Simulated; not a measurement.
Here is the system:

NiO:
```yaml
crystal:
  lattice:
    - [0.00000, 2.55358, 2.55358]
    - [2.55358, 0.00000, 2.55358]
    - [2.55358, 2.55358, 0.00000]
  atoms:
    - { symbol: Ni, position: [0.00000, 0.00000, 0.00000] }
    - { symbol: O, position: [0.25000, 0.25000, 0.25000] }
    - { symbol: Ni, position: [0.50000, 0.50000, 0.50000] }
    - { symbol: O, position: [0.75000, 0.75000, 0.75000] }
```
The run is spin-polarised.

This is the PBEsol-relaxed structure.

Task: All from plane-wave PAW PBEsol, unless another level is named. Give the magnetic order.

Result: antiferromagnetic.

Space group Pm-3m (CsCl type). The cell is a constructed one: a structure type filled with these elements; neither database checked (COD, Materials Project) lists it. It is not the phase usual at ambient conditions (space group No. 225). The PBEsol relaxation kept the symmetry of its start, as lowered by the spin order. At this level the phase is mechanically unstable. Magnetic state: antiferromagnetic, chosen from 3 collinear starts compared on coarse meshes (ties went to the first, and starts can fall back to one state), not a proven ground state. No Hubbard U is applied.

Potentials: the earlier of the program's two PAW sets. The files were generated under PBE; for other functionals the program regenerates the frozen cores, and for LDA and PBEsol the local potential too.
